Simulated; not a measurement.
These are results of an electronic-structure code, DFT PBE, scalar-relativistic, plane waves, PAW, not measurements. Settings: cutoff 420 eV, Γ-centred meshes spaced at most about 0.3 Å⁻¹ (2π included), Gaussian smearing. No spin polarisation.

These are static total energies at zero pressure.

Compare these two cells of Ba2TeS, each relaxed at this level.

A.

```
CELL_PARAMETERS angstrom
5.74551 0.00000 0.00000
0.00000 5.74551 0.00000
0.00000 0.00000 4.07622
ATOMIC_POSITIONS crystal
Ba 0.00000 0.50000 0.50000
Ba 0.50000 0.00000 0.50000
Te 0.00000 0.00000 0.00000
S 0.50000 0.50000 0.00000
```

B.

```
CELL_PARAMETERS angstrom
4.79557 0.00000 0.00000
0.00000 4.79557 0.00000
0.00000 0.00000 6.78902
ATOMIC_POSITIONS crystal
Ba 0.50000 0.50000 0.00000
Ba 0.00000 0.00000 0.50000
Te 0.00000 0.00000 0.00000
S 0.50000 0.50000 0.50000
```

Question: Which would you expect to be lower, and how large is the difference?

Answer: B is lower, by 182 meV/atom. A has Te and S ordered on caesium chloride sites, space group P4/mmm (No. 123), 33.6 Å³/atom and a gap of 1.00 eV on its mesh; B has Te and S ordered on rock salt sites, space group P4/mmm (No. 123), 39.0 Å³/atom and a gap of 1.79 eV. Counting S or Te atoms around Ba (for each partner element, those within 1.25 times its shortest distance or 1.15 times the sum of covalent radii, where it is the nearest in units of that sum or under 1.3), A has Ba 8 and B has Ba 6. The lower one is the more open, so pressure narrows the difference. In A, around Ba lie 4 S at 3.52 Å, 4 Te at 3.52 Å and 6 Ba at 4.06–4.08 Å; Te has 8 Ba at 3.52 Å, 4 S at 4.06 Å and 2 Te at 4.08 Å; S has 8 Ba at 3.52 Å, 4 Te at 4.06 Å and 2 S at 4.08 Å. In B, Ba on its first site is surrounded by 4 Te at 3.39 Å and 2 S at 3.39 Å; around Te lie 6 Ba at 3.39 Å; around S lie 6 Ba at 3.39 Å; 1 more site not described. Origin: A, invented; B, invented, then shaken at random and relaxed again. Shaken at random and relaxed again, A falls into B, 182 meV/atom lower, so it is a saddle point or a shallow minimum.

Spin–orbit coupling, which can matter for Te, is left out. Kohn–Sham gaps at this level usually fall short of measured ones. The missing spin–orbit coupling can work the other way here. Cells without such a test can be saddle points.
